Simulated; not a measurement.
Problem. Monolayer Co (flat triangular-type, P6/mmm in the vacuum cell, 1 atoms) is relaxed with PBE in a plane-wave PAW code. What in-plane lattice constant results?

Solution. a = 2.351 Å.

Electronic character: metallic. Work function: 5.17 eV. Magnetic order: ferromagnetic. Net moment: 1.86 μB per atom.

The layer was typed in or built on a layer type; whether it exists free-standing was not checked. It is flat by the symmetry kept. The cell was relaxed with PBE under the symmetry of its start; whether a distortion lowers the energy is not shown. Magnetic state: ferromagnetic, chosen from 2 collinear starts compared on coarse meshes (ties went to the first, and starts can fall back to one state), not a proven ground state.

Potentials: the later of the program's two PAW sets.
